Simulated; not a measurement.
K2O (anti-fluorite, space group No. 225) at seven volumes, LDA in a plane-wave PAW code, scaled uniformly. One row is withheld.

| V (Å³/atom) | P (GPa) | gap on the k-mesh (eV) |
|---|---|---|
| 17.925 | 4.42 | 2.35 |
| 18.516 | 2.69 | 2.23 |
| 19.107 | 1.22 | 2.12 |
| 19.698 | -0.01 | 2.01 |
| 20.289 | -1.06 | 1.91 |
| 20.880 | -1.95 | 1.81 |
| 21.470 | ? | ? |

### Question
Fit the shown pressures and predict the withheld one.

### Answer
P = (3/2)B₀(x^(7/2) − x^(5/2))[1 + (3/4)(B′ − 4)(x − 1)] with x = (V₀/V)^(2/3). Least squares on the six rows gives V₀ = 19.691 Å³/atom, B₀ = 38.0 GPa, B′ = 4.54. At V = 21.470, x = 0.9440 and P = -2.70 GPa. The run itself gave -2.71 GPa.

### Question
Do the same for the gap.

### Answer
A parabola in y = ln(V/V₀) gives E_g = 2.01 + (-3.5)y + (1)y² eV; at y = 0.0865 that is 1.72 eV. The run gave 1.73 eV.

Space group Fm-3m (anti-fluorite). The cell was relaxed with LDA under the symmetry of its start; phonons on a q-mesh show no instability.

Potentials: the later of the program's two PAW sets.
